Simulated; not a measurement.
Notes on a calculation: RaHg₂ (AlB2-type structure)

The computed numbers are results of PBE, scalar-relativistic (no spin polarisation) in a plane-wave PAW code at 600 eV, Γ-centred 8×8×8 mesh, 0.05 eV Gaussian smearing. The datasets are the program's generated set soft_2.

The start was a prototype's sites filled with these elements, not a measured cell.

The first cell:

```
Ra Hg
1.0
     4.88514    0.00000    0.00000
    -2.44257    4.23066    0.00000
     0.00000    0.00000    5.28945
Ra Hg
1 2
Cartesian
  0.0000 0.0000 0.0000
  0.0000 2.8204 2.6447
  2.4426 1.4102 2.6447
```

The runs in order:

```tsv
run	level	k-mesh	kind	V (Å³/atom)	P (GPa)	E − E(final) (meV/atom)	gap on the mesh (eV)
1	PBE	4×4×4	fixed cell	36.44	1.3	–	metal
2	PBE	4×4×4	shape and atoms relaxed, volume fixed	36.44	0.3	–	metal
3	PBE	4×4×4	shape and atoms relaxed, volume fixed	36.59	0.2	–	metal
4	PBE	8×8×8	shape and atoms relaxed, volume fixed	36.59	-0.3	0.5	metal
5	PBE	8×8×8	shape and atoms relaxed, volume fixed	36.44	-0.2	0.2	metal
6	PBE	8×8×8	shape and atoms relaxed, volume fixed	36.10	0.0	0.0	metal
```

Cell and atoms are those of this level's equilibrium.

The final structure (symmetry read at 0.01 Å). The structure is hexagonal, space group P6/mmm (No. 191). The conventional cell has a = 5.270 Å, b = 5.270 Å, c = 4.502 Å, α = 90.00°, β = 90.00°, γ = 120.00°. Ra (site symmetry 6/mmm) has 12 Hg at 3.78 Å as nearest neighbours. Around Hg (site symmetry -6m2) lie 3 Hg at 3.04 Å. (Shells end 15 % past the nearest neighbour.)

At the final geometry the gap, band path included, is zero (metallic). The equation of state gives B0 = 20 GPa. Against the elements' standard states, run alike and uncorrected, the formation energy is -0.48 eV/atom. The runs in the table took roughly 8 core-minutes.

Spin–orbit coupling, which matters for such heavy elements, is left out.
